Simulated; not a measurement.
CeO2:
```cif
data_Ce4O8
_chemical_formula_sum 'Ce4 O8'
_space_group_name_H-M_alt 'Fm-3m'
_space_group_IT_number 225
_space_group_name_Hall '-F 4 2 3'
_cell_length_a 5.43736
_cell_length_b 5.43736
_cell_length_c 5.43736
_cell_angle_alpha 90.000
_cell_angle_beta 90.000
_cell_angle_gamma 90.000
loop_
_atom_site_label
_atom_site_type_symbol
_atom_site_symmetry_multiplicity
_atom_site_Wyckoff_symbol
_atom_site_fract_x
_atom_site_fract_y
_atom_site_fract_z
_atom_site_occupancy
Ce1 Ce 4 a 0.00000 0.00000 0.00000 1
O1 O 8 c 0.25000 0.25000 0.25000 1
```
(The calculation used a cell of 3 atoms; values per cell refer to that cell.)

Relaxed with r²SCAN.

Problem. Give the optical modes at the zone centre with their infrared and Raman activity from DFPT, plane-wave PAW r²SCAN.

Solution. Transverse frequencies, without the LO–TO term; a row sums one degenerate level.

```csv
ω (cm⁻¹),degeneracy,IR ((D/Å)²/amu),Raman (Å⁴/amu),activity,symmetry
267,3,87.17,0,IR,T1u
436,3,0.00,1000,Raman,T2g
```

Problem. How high does the top mode go among those that the LO–TO term moves?

Solution. 542 cm⁻¹ for q along x.

The r²SCAN relaxation began from an orthorhombic brookite-type cell and ended in the cubic fluorite structure; phonons on a q-mesh show no instability. The workflow began spin-polarised and lost its moments. The volume moved by -22 % with this change of structure. The 4f shell is in the valence. No Hubbard U is applied. Spin–orbit coupling is left out wherever it is not named.

Potentials: the later of the program's two PAW sets.
